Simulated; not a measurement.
**Data sheet: NaCl (DFT)**

NaCl:
Space group Pm-3m (No. 221); a = b = c = 3.482 Å, α = β = γ = 90.00°

| atom | site | symmetry | x | y | z |
|---|---|---|---|---|---|
| Na | 1a | m-3m | 0.0000 | 0.0000 | 0.0000 |
| Cl | 1b | m-3m | 0.5000 | 0.5000 | 0.5000 |

Space group Pm-3m (No. 221), CsCl type; conventional cell a = b = c = 3.482 Å, α = β = γ = 90.00°.

Method: HSE06 in a plane-wave PAW code. Structure relaxed to zero pressure with the same functional. Other levels are named where they apply.

### Cell and energy

Volume per atom: 21.11 Å³
Density: 2.30 g/cm³

### Electronic structure

- Band gap: 5.36 eV (indirect)
- Valence-band maximum: at M
- Conduction-band minimum: at Γ
- Smallest direct gap on the standard path: 5.90 eV

### Mechanics

- Bulk modulus (Birch–Murnaghan fit): 27.1 GPa
- Pressure derivative B′: 4.7

### Charges

- Bader charges = Na +0.89, Cl -0.89 e

This is a known high-pressure phase of the composition, computed here at zero pressure and temperature. The cell was relaxed with HSE06 under the symmetry of its start; whether a distortion lowers the energy is not shown. The hybrid was solved on a coarse mesh, the path and, where they were found, the r²SCAN edge points; its band edges are the extreme levels among these.

Potentials: the earlier of the program's two PAW sets. The files were generated under PBE; for other functionals the program regenerates the frozen cores, and for LDA and PBEsol the local potential too.
